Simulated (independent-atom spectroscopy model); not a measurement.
**Ion backscattering of Lu₃SnC**

Material: Lu₃SnC, density 10.3 g/cm³ (from a DFT-relaxed cell). Simulated ion backscattering from a thin film (Rutherford cross sections with L'Ecuyer screening, mean atomic weights, no energy loss or resonances); ideal resolution, and atoms about as light as the ion give no peak.

Conditions: 2.3 MeV ⁴He ions, scattering angle 120°.

| energy (keV) | assignment | relative intensity | kinematic factor | cross section (b/sr) |
| --- | --- | --- | --- | --- |
| 809 | C | 0.21 | 0.3518 | 0.0548 |
| 2079 | Sn | 16.6 | 0.9038 | 4.31 |
| 2147 | Lu | 100.0 | 0.9337 | 8.66 |

Problem. How do the shares of the listed intensity compare with the atomic fractions?

Solution. Lu: 85.6 % of the intensity, 60.0 % of the atoms; Sn: 14.2 % of the intensity, 20.0 % of the atoms; C: 0.2 % of the intensity, 20.0 % of the atoms. The Rutherford cross section grows roughly as Z².
